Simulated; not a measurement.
A starting guess for NiO:

```xyz
4
Lattice="1.4779 0.8532 4.8266 -1.4779 0.8532 4.8266 0.0000 -1.7065 4.8266" Properties=species:S:1:pos:R:3 pbc="T T T"
Ni     0.0000     0.0000     0.0000
O      0.0000     0.0000    10.8600
Ni     0.0000     0.0000     7.2400
O      0.0000     0.0000     3.6200
```
Starting moments (μB, in the order of the atoms Ni O Ni O): 1.7 0.0 -1.7 0.0.

Problem. What pressure does DFT-PBE with PAW potentials find here?

Solution. 1.9 GPa.

Problem. Cell and atoms are relaxed under the start's symmetry. What changes?

Solution. The volume grows by 1.0 % and the energy changes by -1 meV/atom; space group R-3m (from Fm-3m). Structure at the end of this first relaxation, on a coarse k-mesh:
```xyz
4
Lattice="1.4858 0.8578 4.8206 -1.4858 0.8578 4.8206 0.0000 -1.7157 4.8206" Properties=species:S:1:pos:R:3 pbc="T T T"
Ni     0.0000     0.0000     0.0000
O      0.0000     0.0000    10.8464
Ni     0.0000     0.0000     7.2310
O      0.0000     0.0000     3.6155
```

The cell lies within 0.08 Å of space group Fm-3m (rock salt). The small rhombohedral distortion comes from the antiferromagnetic order, which singles out one body diagonal of the cubic cell. Symmetry was held in the PBE relaxation, as lowered by the spin order. The runs shown start from the moments given; the last run of the workflow is antiferromagnetic, chosen from 5 collinear starts compared on coarse meshes (ties went to the first, and starts can fall back to one state), not a proven ground state. Textbook magnetic order: antiferromagnetic. No Hubbard U is applied.

Potentials: the earlier of the program's two PAW sets.
